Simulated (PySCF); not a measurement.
**Br2ClGa (SMILES [Cl][Ga]([Br])[Br]): values from several kinds of calculation**

**Molecular properties.** Dipole moment: 0.34 D (B3LYP/def2-TZVP, PySCF) [1]. Dipole moment: 0.34 D (PBE/def2-TZVP, PySCF) [2]. Dipole moment: 0.35 D (PBE/def2-TZVP, PySCF) [1]. Dipole moment: 0.35 D (PBE0/def2-TZVP, PySCF) [2]. Highest occupied level: -8.56 eV (B3LYP/def2-TZVP, PySCF) [1]. Highest occupied level: -7.53 eV (PBE/def2-TZVP, PySCF) [1]. Highest occupied level: -7.54 eV (PBE/def2-TZVP, PySCF) [2]. Highest occupied level: -8.85 eV (PBE0/def2-TZVP, PySCF) [2]. Mean static polarisability: 78.3 bohr³ (B3LYP/def2-TZVP, PySCF) [1]. Mean static polarisability: 80.7 bohr³ (PBE/def2-TZVP, PySCF) [1]. Mean static polarisability: 81.6 bohr³ (PBE/def2-TZVP, PySCF) [2]. Mean static polarisability: 78.2 bohr³ (PBE0/def2-TZVP, PySCF) [2]. Orbital gap: 6.07 eV (B3LYP/def2-TZVP, PySCF) [1]. Orbital gap: 4.46 eV (PBE/def2-TZVP, PySCF) [1]. Orbital gap: 4.32 eV (PBE/def2-TZVP, PySCF) [2]. Orbital gap: 6.51 eV (PBE0/def2-TZVP, PySCF) [2].

[1] gas phase, geometry PBE0-D3(BJ)/def2-SVP. [2] gas phase, geometry B3LYP-D3(BJ)/def2-SVP.

Each value carries the errors of the level beside it; levels differ from row to row.
